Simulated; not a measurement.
Here is the system:

TiPbO$_{3}$:
```yaml
crystal:
  lattice:
    - [3.83884, 0.00000, 0.00000]
    - [0.00000, 3.83884, 0.00000]
    - [0.00000, 0.00000, 4.78169]
  atoms:
    - { symbol: Pb, position: [0.00000, 0.00000, 0.95738] }
    - { symbol: Ti, position: [0.50000, 0.50000, 0.51633] }
    - { symbol: O, position: [0.50000, 0.50000, 0.15244] }
    - { symbol: O, position: [0.50000, 0.00000, 0.62752] }
    - { symbol: O, position: [0.00000, 0.50000, 0.62752] }
```

This is the PBE-relaxed structure. Cartesian axes are those of the cell as given.

All from PBE (plane waves, PAW), unless another level is named. Give the vibrational entropy at 300 K.

25.7 J/(K·mol of atoms).

And the piezoelectric stress constants (proper, relaxed ions, C/m²)?

e15 = e24 = -2.82, e31 = e32 = -1.65, e33 = -2.06.

Predict the highest zone-centre frequency (without LO–TO term).

754 cm⁻¹.

And the Hill bulk and shear moduli?

63.1 and 38.1 GPa.

Space group P4mm. Its axis ratio c/a = 1.25 departs by over 6 % from that of the usual cell of this phase: another minimum, or an error of the functional. Symmetry was held in the PBE relaxation; phonons on a q-mesh show no instability. No spin polarisation was allowed. Spin–orbit coupling is left out wherever it is not named.

Potentials: the later of the program's two PAW sets.
